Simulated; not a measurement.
## VAs2 and its competing phases

Level of theory: DFT PBE, scalar-relativistic, plane waves, PAW. Settings: cutoff 420 eV, Γ-centred meshes spaced at most about 0.3 Å⁻¹, and about 0.25 Å⁻¹ or finer for metals (2π included), Gaussian smearing. Spin is collinear in cells that carry moments; the others ran without spin or lost their moments.

Formation energies are uncorrected and refer to the elements' standard structures at the same level.

Temperature and zero-point effects are left out. The reference form of As is held partly by dispersion forces, which this level lacks. Another magnetic order may lie lower.

The competitors are the elements and 6 reference phases of this chemical system (from databases or known types: V3As, V3As2, V4As3, V5As3, VAs, VAs2), relaxed at the same level; other known phases may be missing.

The candidate was reached from: Ga2Cu type (P4/mmm).

```cif
data_structure
_symmetry_space_group_name_H-M 'P4/mmm'
_symmetry_Int_Tables_number 123
_cell_length_a 3.1297
_cell_length_b 3.1297
_cell_length_c 5.3606
_cell_angle_alpha 90.000
_cell_angle_beta 90.000
_cell_angle_gamma 90.000
_cell_volume 52.51
loop_
_atom_site_label
_atom_site_type_symbol
_atom_site_symmetry_multiplicity
_atom_site_Wyckoff_symbol
_atom_site_fract_x
_atom_site_fract_y
_atom_site_fract_z
_atom_site_occupancy
V1 V 1 a 0.00000 0.00000 0.00000 1
As1 As 2 h 0.50000 0.50000 0.26025 1
```

Q: Where does it stand against these competitors?

A: Not the lowest form: another structure of the same formula lies lower. Its formation energy is -0.152 eV/atom. The lowest competing phase at this composition is this:

| phase | space group | source | share of atoms | ΔE_f (eV/atom) |
| --- | --- | --- | --- | --- |
| VAs2 | C2/m (No. 12) | Materials Project | 1.0000 | -0.398 |

The candidate lies 0.25 eV/atom above this phase. The candidate matches no cell in the subsets of the Crystallography Open Database and the Materials Project at hand. The margin is far too high for a likely synthesis. It holds As–As pairs (shortest 2.57 Å). It carries parallel moments up to 0.4 μB.
